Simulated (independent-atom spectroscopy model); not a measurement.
X-ray reflectivity of Pt / Ga₂O₃ / TiSi₂ / SiO₂

Model calculation of the specular X-ray reflectivity by Parratt recursion with Névot-Croce roughness and Henke factors; no beam divergence or background; θ is the grazing angle of incidence, not 2θ. Photon energy 8047.8 eV; layers from the top.

| layer | density (g/cm³) | thickness (nm) | roughness of its top (nm) |
| --- | --- | --- | --- |
| Pt | 21.21 | 23.2 | 0.8 |
| Ga₂O₃ | 5.01 | 2.27 | 0.76 |
| TiSi₂ | 3.8 | 42.9 | 0.56 |
| SiO₂ | 2.2 | substrate | 0.68 |

(θ (°), log₁₀ R): (0.060, -0.01), (0.070, -0.01), (0.080, -0.01), (0.090, -0.01), (0.100, -0.02), (0.110, -0.02), (0.120, -0.02), (0.130, -0.02), (0.140, -0.02), (0.150, -0.03), (0.160, -0.03), (0.170, -0.03), (0.180, -0.03), (0.190, -0.03), (0.200, -0.03), (0.210, -0.04), (0.220, -0.04), (0.230, -0.04), (0.240, -0.04), (0.250, -0.04), (0.260, -0.05), (0.270, -0.05), (0.280, -0.05), (0.290, -0.05), (0.300, -0.06), (0.310, -0.06), (0.320, -0.06), (0.330, -0.06), (0.340, -0.07), (0.350, -0.07), (0.360, -0.07), (0.370, -0.08), (0.380, -0.08), (0.390, -0.08), (0.400, -0.09), (0.410, -0.09), (0.420, -0.10), (0.430, -0.10), (0.440, -0.11), (0.450, -0.11), (0.460, -0.12), (0.470, -0.13), (0.480, -0.14), (0.490, -0.15), (0.500, -0.16), (0.510, -0.17), (0.520, -0.18), (0.530, -0.20), (0.540, -0.22), (0.550, -0.25), (0.560, -0.29), (0.570, -0.34), (0.580, -0.40), (0.590, -0.49), (0.600, -0.60), (0.610, -0.69), (0.620, -0.75), (0.630, -0.78), (0.640, -0.80), (0.650, -0.86)

The reflectivity stays below one half from 0.57° on. Away from its ends the grid shows no minima deeper than 0.02 in log₁₀ R, and log₁₀ R is -0.9 at 0.65°.
